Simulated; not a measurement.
SrTe:
```cif
data_SrTe
_chemical_formula_sum 'Sr1 Te1'
_space_group_name_H-M_alt 'P 1'
_space_group_IT_number 1
_cell_length_a 4.74188
_cell_length_b 4.74188
_cell_length_c 4.74188
_cell_angle_alpha 60.000
_cell_angle_beta 60.000
_cell_angle_gamma 60.000
loop_
_space_group_symop_operation_xyz
  'x, y, z'
loop_
_atom_site_label
_atom_site_type_symbol
_atom_site_fract_x
_atom_site_fract_y
_atom_site_fract_z
_atom_site_occupancy
Sr1 Sr 0.00000 0.00000 0.00000 1
Te1 Te 0.50000 0.50000 0.50000 1
```

Relaxed with r²SCAN (plane waves, PAW). Indices refer to the conventional cell of Fm-3m, a = b = c = 6.7060 Å, α = β = γ = 90.00°.

Simulate the powder diffraction pattern (Cu Kα, λ = 1.54184 Å; lines above 1 %) up to 2θ = 90°.

Simulated powder pattern, Cu Kα, λ = 1.54184 Å (kinematic, ideal powder, no thermal factors, no anomalous dispersion; the 30 strongest lines at most, above 1 %, up to 2θ = 90°):

```csv
2θ (°),d (Å),I/Imax (%),hkl
22.97,3.872,5.3,(111)
26.58,3.353,100,(200)
37.95,2.371,78,(220)
44.83,2.022,2.5,(311)
46.94,1.936,28,(222)
54.75,1.677,13,(400)
60.15,1.538,1.1,(331)
61.88,1.500,36,(420)
68.55,1.369,27,(422)
81.13,1.185,8.4,(440)
87.22,1.118,18,(442)+(600)
```

The r²SCAN relaxation kept the symmetry of its start. Spin–orbit coupling is left out wherever it is not named.

Potentials: the later of the program's two PAW sets.
